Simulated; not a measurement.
**MgMnCd6O8: Coordination and ¹⁷O quadrupole coupling**

Cell: a Materials Project structure (computed, not necessarily an observed phase).

```cif
data_MgMnCd6O8
_symmetry_space_group_name_H-M 'Fm-3m'
_symmetry_Int_Tables_number 225
_cell_length_a 9.4215
_cell_length_b 9.4215
_cell_length_c 9.4215
_cell_angle_alpha 90.000
_cell_angle_beta 90.000
_cell_angle_gamma 90.000
loop_
_atom_site_label
_atom_site_type_symbol
_atom_site_symmetry_multiplicity
_atom_site_Wyckoff_symbol
_atom_site_fract_x
_atom_site_fract_y
_atom_site_fract_z
Mg Mg 4 b 0.5000 0.5000 0.5000
Mn Mn 4 a 0.0000 0.0000 0.0000
Cd Cd 24 d 0.0000 0.2500 0.2500
O9 O 24 e 0.2550 0.5000 0.5000
O10 O 8 c 0.2500 0.2500 0.2500
```

One atom of each set is listed; the run and its k-mesh use a cell of 16 atoms with edges of 6.66, 6.66, 6.66 Å.

Method: Kohn–Sham DFT, PBE+U (U = 4.9 eV on Mn d), plane waves and PAW, scalar-relativistic, collinear spin, 420 eV cutoff, Γ-centred 6×6×6 k-points, Fermi–Dirac smearing 0.05 eV. Start moments as typed (μB): 5 on each Mn, none on the rest.

Q(¹⁷O) = -25.58 mb.

**Question.** Order the O environments from the weakest to the strongest quadrupole coupling.
A. O10: 6 Cd at 2.36 Å
B. O9: 1 Mg at 2.31 Å, 4 Cd at 2.36 Å, 1 Mn at 2.40 Å

**Answer.** A (0 MHz, η = –), B (0.935 MHz, η = 0.00).

An axis of threefold or higher order runs through O9, so V_zz lies along it and η is zero. O10 sits on a cubic site, where every gradient vanishes.

The run finds no gap above 0.1 eV (a metal, or nearly one), so the gradients can move by 10 % or more with the k-mesh. Without spin–orbit coupling (the program notes it for Cd) the gradients can shift by some per cent, and by up to a factor of two, as the program warns. Semilocal functionals make gaps too small and can close them, so the real compound need not be a metal. All moments are parallel here, as the start or the cell imposes; many such compounds order antiparallel, where fields and spin densities carried over to other atoms largely cancel. The magnetic order is the one that the run reached from its start moments, not necessarily the measured one.

Timing: the run behind this (16 atoms in its input) took 1.7 min of wall time on one thread of Arm Neoverse V2, with a peak memory of 1.1 GiB. The command was `dft run input.yaml --threads 1 --pin off --max-ram 3072MiB --backend cpu --events-out ev --progress --plain --runs-dir out`. The host was shared, and the program was a development build.
